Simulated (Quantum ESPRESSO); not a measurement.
Field gradients of K2TeCl6 from a PBE PAW density (pw.x of a modified build of Quantum ESPRESSO, JTH datasets) with the all-electron reconstruction of Petrilli and co-workers. The input of pw.x:

```
&CONTROL
  calculation = 'scf'
  prefix = 'x'
  pseudo_dir = './pseudo'
  outdir = './out'
  tprnfor = .true.
/
&SYSTEM
  ibrav = 0
  nat = 9
  ntyp = 3
  ecutwfc = 50
  ecutrho = 200
  occupations = 'fixed'
  nbnd = 37
/
&ELECTRONS
  conv_thr = 1e-11
/
ATOMIC_SPECIES
K 39.098 K.GGA_PBE-JTH.UPF
Te 127.600 Te.GGA_PBE-JTH.UPF
Cl 35.450 Cl.GGA_PBE-JTH.UPF
CELL_PARAMETERS angstrom
    0.000000000000     5.073380000000     5.073380000000
    5.073380000000     0.000000000000     5.073380000000
    5.073380000000     5.073380000000     0.000000000000
ATOMIC_POSITIONS crystal
K      0.750000000000     0.750000000000     0.750000000000
K      0.250000000000     0.250000000000     0.250000000000
Te     0.000000000000     0.000000000000     0.000000000000
Cl     0.250520000000     0.250520000000     0.749480000000
Cl     0.749480000000     0.749480000000     0.250520000000
Cl     0.749480000000     0.250520000000     0.250520000000
Cl     0.250520000000     0.749480000000     0.749480000000
Cl     0.250520000000     0.749480000000     0.250520000000
Cl     0.749480000000     0.250520000000     0.749480000000
K_POINTS automatic
4 4 4 0 0 0
```
The geometry is a computed Materials Project entry, not a measured one. It is K2TeCl6 in Fm-3m; whether this form has been observed was not checked. Stability against distortions was not tested. Forces on the atoms reach 0.16 eV/Å at this level.

Vzz is the sum of three terms, each taken along its main axis: the smooth valence density, the ions (nucleus and frozen core) with the augmentation charges of all other spheres, and the all-electron minus smooth density in the atom's own sphere. The split hangs on the datasets.  Cores are frozen. Against all-electron runs on small test molecules, this scheme's |Vzz| missed by −3 to −9 % on Cl.

```csv
site,smooth valence density,ions and other spheres,own sphere,Vzz (a.u.)
"Cl (atoms 4, 5, 6, 7, 8, 9)",0.022,0.107,…,…
```

### Question
What belongs in the gaps?

### Answer

- Cl (atoms 4, 5, 6, 7, 8, 9), own sphere: 1.458
- Cl (atoms 4, 5, 6, 7, 8, 9), Vzz (a.u.): 1.587
